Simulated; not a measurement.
## Phonons of ThAuSi in the BaPtSb-type structure

Method: r²SCAN, scalar-relativistic; no spin polarisation; PAW, 500 eV, Gaussian smearing of 0.15 eV; PAW files: the program's generated set soft_2.

```
Th Au Si
1.0
     4.28235    0.00000    0.00000
    -2.14118    3.70863    0.00000
     0.00000    0.00000    4.21007
Th Au Si
1 1 1
Direct
  0.00000 0.00000 0.00000
  0.66667 0.33333 0.50000
  0.33333 0.66667 0.50000
```

The start was a prototype's sites filled with these elements; the Crystallography Open Database holds the compound in this structure.

Force constants come from finite displacements in a 2×2×2 supercell (the unit cell's 10×10×8 k-mesh, folded to it); the long-range dipole term is not included. Points in reciprocal vectors of this cell: Γ = (0.000, 0.000, 0.000), M = (0.500, 0.000, 0.000), K = (0.333, 0.333, 0.000), A = (0.000, 0.000, 0.500), L = (0.500, 0.000, 0.500), H = (0.333, 0.333, 0.500).

Frequencies at the named points (cm⁻¹, imaginary ones negative):
```
point                        ω (cm⁻¹)
    Γ    0 0 0 21 101 101 147 317 317
    M  55 73 74 85 89 121 130 342 344
    K  66 73 77 81 86 128 129 341 351
    A  41 77 77 79 79 127 179 318 318
    L  47 79 80 90 95 121 156 339 339
    H  44 78 83 93 95 120 153 334 348
```

Problem. Is the structure dynamically stable along this path, and where does the spectrum end?

Solution. Yes: no branch is imaginary beyond numerical noise. The highest frequency is 351 cm⁻¹, at K. Points that don't fit the supercell are interpolated.

Problem. What does the harmonic approximation give for the vibrational free energy, entropy and heat capacity?

Solution. Zero-point energy 26.9 meV/atom.
```tsv
T (K)	F_vib (meV/atom)	S (J/K per mole of atoms)	C_V (J/K per mole of atoms)
100	19.2	17.4	17.8
200	-6.7	31.4	22.1
300	-44.3	40.7	23.6
400	-90.1	47.5	24.1
500	-142.3	52.9	24.4
600	-199.5	57.4	24.6
700	-261.0	61.2	24.7
800	-326.2	64.5	24.7
900	-394.6	67.4	24.8
1000	-465.8	70.0	24.8
```

The highest mode, 351 cm⁻¹, is worth 500 K. At 300 K the heat capacity has reached 94 % of the classical limit 3R = 24.9 J/K per mole of atoms: a mode at k_BT already holds 92 % of its classical share, and one at 1.5 k_BT 83 %.

The crystal is a metal or nearly so; low and unstable modes depend on mesh and smearing.

Cost: 18 min on 4 threads of Arm Neoverse V1, on a shared host, peak memory 7.1 GiB.

These numbers lack spin–orbit coupling.
